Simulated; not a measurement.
Task: TiGe₂ in space group Fddd (No. 70; Ti on 8b, Ge on 16f) is relaxed with plane-wave PAW LDA. What lattice parameters of the conventional cell result?

Result: a = 4.956 Å, b = 8.459 Å, c = 8.636 Å.

Task: Give the free coordinates with the occupied sites.

Result: In one choice of origin and axes:

| atom | site | symmetry | x | y | z |
|---|---|---|---|---|---|
| Ti | 8b | 222 | 0.5000 | 0.5000 | 0.5000 |
| Ge | 16f | .2. | 0.0000 | 0.1695 | 0.0000 |

Task: Is it a metal or does it have a gap at this level?

Result: No gap at this level.

The first step of the workflow began from a Materials Project structure, measured or hypothetical; the Crystallography Open Database files this formula in space group No. 70, but the cells were not matched. Whether it is the stable phase at ambient conditions was not checked. The LDA relaxation kept the symmetry of its start; whether a distortion lowers the energy is not shown. No spin polarisation was allowed. Spin–orbit coupling is left out wherever it is not named.

Potentials: the later of the program's two PAW sets.
